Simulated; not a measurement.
Here is an unrelaxed guess for Ta2N2O.

```
CELL_PARAMETERS angstrom
-1.54879 1.54879 5.83666
1.54879 -1.54879 5.83666
1.54879 1.54879 -5.83666
ATOMIC_POSITIONS crystal
Ta 0.32517 0.32517 0.00000
Ta 0.67483 0.67483 0.00000
N 0.75000 0.25000 0.50000
N 0.25000 0.75000 0.50000
O 0.00000 0.00000 0.00000
```

Theory: DFT PBE, scalar-relativistic, plane waves, PAW. Plane waves to 420 eV, a k mesh through Γ of 8×8×8 on the computed 5-atom cell and Gaussian smearing (0.10 eV); no spin polarisation.

Energies over the elements count from the elements' standard structures at the same level (N₂, O₂ as molecules), with no fitted energy shifts.

Question: Estimate its pressure, forces and energy as it stands.

Answer: The pressure is 126.3 GPa (the mean over three directions, positive in compression), the largest force is 20.88 eV/Å, and the energy is +1.58 eV/atom against the elements. The shortest distance is 1.78 Å, so close that the PAW spheres overlap strongly and these values are rough.

Question: How much does it gain on relaxing, and where does it end?

Answer: Relaxing gains about 2.4 eV/atom (the start's value is from the coarse mesh, so the gain is rough) in 16 ionic steps and ends at −0.79 eV/atom on the finer mesh. The symmetry stays I4/mmm (No. 139). The volume per atom grows by 8.0 %, from 11.2 to 12.1 Å³. The shortest distance goes from 1.78 Å (Ta–N) to 2.04 Å (Ta–N). The ratio c/a of the conventional cell changes by a factor of 0.73. Conventional cell: a = 3.527 Å, c = 9.723 Å. Around Ta lie 4 N at 2.04 Å, 1 Ta at 2.79 Å, 4 O at 2.86 Å, 4 Ta at 3.24 Å and 1 O at 3.47 Å; around N lie 4 Ta at 2.04 Å, 4 N at 2.49 Å and 4 O at 3.00 Å; O is surrounded by 8 Ta at 2.86 Å and 8 N at 3.00 Å.

The last run used a 14×14×14 mesh for its 5-atom cell and Gaussian smearing of 0.10 eV. Spin–orbit coupling, which can matter for Ta, is left out. The relaxation can't lower the symmetry of the start. A structure relaxed within its symmetry needn't be a true minimum. Another cell of Ta2N2O relaxed alike, in P-3m1, lies 0.49 eV/atom lower, so this cell isn't the stable form at this level.

Wall times with 5 atoms in the input, where recorded: PBE single point (3 runs), 5.2 to 22 s each; PBE cell relaxation (3 runs), 70 to 93 s each. They ran on one thread of Arm Neoverse V2. Launch command: `dft run input.yaml --threads 1 --pin off --max-ram 2560MiB --backend cpu --events-out ev --progress --plain --runs-dir out`. This isn't a like-for-like benchmark. The hosts were shared, so the times are rough. The program was a development build.
